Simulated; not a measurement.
In LDA in a plane-wave PAW code, InGaP$_{2}$ in the trigonal phase (R3m; In on 3a, Ga on 3a, P on 3a, P on 3a) relaxes to a = 3.964 Å, c = 19.512 Å. In has 4 nearest neighbours from 2.47 Å (tetrahedral); Ga has 4 nearest neighbours from 2.33 Å (tetrahedral); P on 3a has 4 nearest neighbours from 2.33 Å (tetrahedral); P on 3a has 4 nearest neighbours from 2.40 Å (tetrahedral). Against the elements it lies at -0.28 eV/atom, with no fitted shifts.

The Kohn–Sham gap is 0.68 eV (direct). The valence maximum lies at Γ and the conduction minimum at Γ. The electron mass is 0.073, 0.073, 0.12 mₑ (principal values).

An equation-of-state fit gives a bulk modulus of 77.8 GPa. The relaxed-ion elastic constants in GPa are C11 = 138, C12 = 48.4, C13 = 42.9, C14 = -12.1, C33 = 158, C44 = 37.3. The elastic constants imply a Debye temperature near 355 K. Without the LO–TO term the highest mode at Γ lies at 360 cm⁻¹.

The first step of the workflow began from a Materials Project structure, measured or hypothetical; the Crystallography Open Database copy checked does not list it. With In and Ga taken as one species the cell has the higher symmetry F-43m, so it may be an ordered model of a mixed-site phase. Its standing as an ambient phase is unchecked. Symmetry was held in the LDA relaxation; its stability against distortions is not shown here. The references are the lowest solids computed at this level, not always the standard phases. Scalar-relativistic: spin–orbit coupling is off unless named, which matters more the heavier the elements.

Potentials: the later of the program's two PAW sets.
